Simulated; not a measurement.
**How far is this Ga₃As from the hull?**

The calculation used DFT PBE, scalar-relativistic, plane waves, PAW. All cells share a 420 eV cutoff and Γ-centred k meshes spaced about 0.3 Å⁻¹ or finer (0.25 for metals, 2π included). No spin polarisation.

Energies over the elements count from the elements' standard structures at the same level, with no fitted energy shifts.

These are static total energies at zero pressure. The reference form of As is held partly by dispersion forces, which this level lacks.

The competitors are the elements and 1 reference phase of this chemical system (from databases or known types: GaAs), relaxed at the same level; other known phases may be missing.

The candidate was reached from: a relaxed cell, shaken at random and relaxed again.

```cif
data_structure
_symmetry_space_group_name_H-M 'Fmm2'
_symmetry_Int_Tables_number 42
_cell_length_a 5.3999
_cell_length_b 10.9532
_cell_length_c 5.4561
_cell_angle_alpha 90.000
_cell_angle_beta 90.000
_cell_angle_gamma 90.000
_cell_volume 322.71
loop_
_atom_site_label
_atom_site_type_symbol
_atom_site_symmetry_multiplicity
_atom_site_Wyckoff_symbol
_atom_site_fract_x
_atom_site_fract_y
_atom_site_fract_z
_atom_site_occupancy
Ga1 Ga 8 c 0.50000 0.23274 0.04974 1
Ga2 Ga 4 a 0.50000 0.00000 0.45081 1
As1 As 4 a 0.50000 0.00000 0.94721 1
```

The lowest competing mixture at this composition:

```csv
phase,space group,source,share of atoms,ΔE_f (eV/atom)
Ga,-,element,0.5000,-0.0013
GaAs,F-43m (No. 216),COD,0.5000,-0.352
```

The lowest database cell of Ga (-0.0013) lies slightly below the reference, hence the non-zero entry.

Problem. What are the hull's energy here, the candidate's formation energy and its margin?

Solution. The hull lies at -0.177 eV/atom, the weighted sum of the last column. The candidate has -0.012 eV/atom, which is 165 meV/atom above it. The candidate matches no cell in the subsets of the Crystallography Open Database and the Materials Project at hand. It is metastable at best. Phonons aren't part of this comparison.
